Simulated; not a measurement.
Candidates compared on computed values. The figure of merit zT = S²σT/(κ_e + κ_L) asks for a large power factor and a small lattice thermal conductivity.

Si serves as the reference. p-type doping of 1e20 cm⁻³, T = 300 K, cubic crystals. Assumed for all rows: τ = 20 fs, κ_L = 3 times the amorphous limit, Lorenz number 2.0×10⁻⁸ WΩ/K².

Methods, by column: gap, Seebeck coefficient, power factor at 10 fs: PBEsol with spin–orbit coupling, rigid bands, constant relaxation time, 300 K; conductivity mass, dilute limit: PBEsol with spin–orbit coupling, conductivity mass at 300 K from full bands, harmonic mean over directions; summed sound speed, volume per atom: r²SCAN, elastic tensor and relaxed cell. Band-transport values of all rows: cell and atoms relaxed with PBEsol.

Runs started from generated or typed cells of the structure named: ZnSe (for some of its values); ZnS (for some of its values); Si (for some of its values); CdSe (for some of its values); CdTe (for some of its values); ZnTe (for some of its values); MgSe (zinc blende) (for some of its values); CdS (for some of its values). No claim is made that these are known or stable phases: MgSe (zinc blende). Spin–orbit coupling is left out unless named.

```tsv
crystal	E_g (eV)	S (μV/K)	power factor at 10 fs (μW/(cm·K²))	conductivity mass, dilute limit (mₑ)	v_l + 2v_t (km/s)	V (Å³/atom)
ZnSe (zinc blende)	1.11	127	6.50	0.66	9.3	22.73
ZnS (zinc blende)	2.07	201	13.6	0.84	11.4	19.56
Si (diamond type), reference	0.45	142	16.2	–	19.9	20.17
CdSe (zinc blende)	0.36	133	6.15	–	6.9	28.84
CdTe (zinc blende)	0.38	102	5.12	–	6.4	35.25
ZnTe (zinc blende)	0.96	94	5.10	0.46	8.1	28.56
MgSe (zinc blende)	2.39	217	9.03	1.4	9.4	26.29
CdS (zinc blende)	1.00	209	13.4	0.93	8.0	25.38
```

Working rules: power factor = value at 10 fs × τ/10 fs; σ = power factor/S²; κ = 3 × 0.5567 (v_l + 2v_t)/V^(2/3) + LσT, with LσT = 6.0×10⁻⁴ σ; zT = 0.03 × power factor/κ in these units.

**Question.** Compute power factor, σ, κ and zT for ZnTe, showing the steps.

**Answer.** 
power factor: 5.10 × 20/10 = 10.20 μW/(cm·K²); σ = 10⁶ × 10.20/(94)² = 1154 S/cm; κ = 3 × 0.5567 × 8.1/28.56^(2/3) + 6.0×10⁻⁴ × 1154 = 2.140 W/(m·K); zT = 0.03 × 10.20/2.140 = 0.14.

**Question.** Which order results for zT (highest first)?

**Answer.** The same steps for every row:

| crystal | power factor (μW/(cm·K²)) | σ (S/cm) | κ total (W/(m·K)) | zT |
|---|---|---|---|---|
| ZnSe (zinc blende) | 13.00 | 806.0 | 2.419 | 0.16 |
| ZnS (zinc blende) | 27.20 | 673.3 | 3.027 | 0.27 |
| Si (diamond type), reference | 32.40 | 1607 | 5.450 | 0.18 |
| CdSe (zinc blende) | 12.30 | 695.3 | 1.643 | 0.22 |
| CdTe (zinc blende) | 10.24 | 984.2 | 1.585 | 0.19 |
| ZnTe (zinc blende) | 10.20 | 1154 | 2.140 | 0.14 |
| MgSe (zinc blende) | 18.06 | 383.5 | 2.006 | 0.27 |
| CdS (zinc blende) | 26.80 | 613.5 | 1.915 | 0.42 |

Ranking by zT, highest first: CdS (0.42 ± 0.067), ZnS (0.27 ± 0.045) ≈ MgSe (zinc blende) (0.27 ± 0.046) ≈ CdSe (0.22 ± 0.034) ≈ CdTe (0.19 ± 0.028) ≈ Si (0.18 ± 0.029) ≈ ZnSe (0.16 ± 0.026) ≈ ZnTe (0.14 ± 0.021). The ± follows from allowances picked for this note (Seebeck coefficient 5 %, power factor at 10 fs 15 %, summed sound speed 3 %, volume per atom 1 %, 10 % for the model), carried to first order and added in quadrature; ≈ joins neighbours closer than their two ± added in quadrature. 3 of the 7 others clearly beat the reference on this figure.

τ and κ_L are assumptions, so zT ranks band structures and softness and predicts no measured value: such a κ_L supposes heavy alloying or nanostructuring, and stiff single crystals conduct many times more. Whether the doping can be reached is untested. Where several phases of a formula are at hand, those over 0.1 eV/atom above the lowest were not drawn (by r²SCAN where it compared them, else by the largest value; a layered or molecular lowest phase counts only with a dispersion term); other phases could lie lower still. Values belong to the structures named, which need not be the stable ones; other polymorphs differ. The rows are a sample and no shortlist: familiar crystals first, some related and some not, whatever their agreement with measurement; tables with many equal figures were not kept. Limits of the draw: cubic crystals, gap of 0.15 to 3.5 eV, |S| over 40 μV/K, heavy elements only with spin–orbit coupling; no unfamiliar magnets, and cubic perovskites only if shown or known to be stable. As a rule kept out of such tables: 4f compounds, open-shell compounds run without a Hubbard term, cells found unstable in the tests at hand, cells close to a higher symmetry, and runs set to a pressure or over 12 % in volume from the crystal's fullest run. A dash marks a value that is not given here.
